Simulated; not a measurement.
CaTiO₃ (cubic perovskite, space group No. 221) at seven volumes, DFT-PBE with PAW potentials, scaled uniformly. One row is withheld.

```
V (Å³/atom)  P (GPa)
-----------  -------
10.648         20.33
10.999         12.45
11.350             ?
11.701          0.01
12.052         -4.87
12.403         -9.04
12.755        -12.59
```

### Question
Fit the shown pressures and predict the withheld one.

### Answer
P = (3/2)B₀(x^(7/2) − x^(5/2))[1 + (3/4)(B′ − 4)(x − 1)] with x = (V₀/V)^(2/3). Least squares on the six rows gives V₀ = 11.702 Å³/atom, B₀ = 176 GPa, B′ = 4.30. At V = 11.350, x = 1.0206 and P = 5.74 GPa. The run itself gave 5.74 GPa.

Space group Pm-3m (cubic perovskite). The workflow started from an entry of the Crystallography Open Database (COD), which files this formula under 5 space groups. Its standing as an ambient phase is unchecked. The cell was relaxed with PBE under the symmetry of its start; whether a distortion lowers the energy is not shown. No spin polarisation was allowed.

Potentials: the later of the program's two PAW sets.
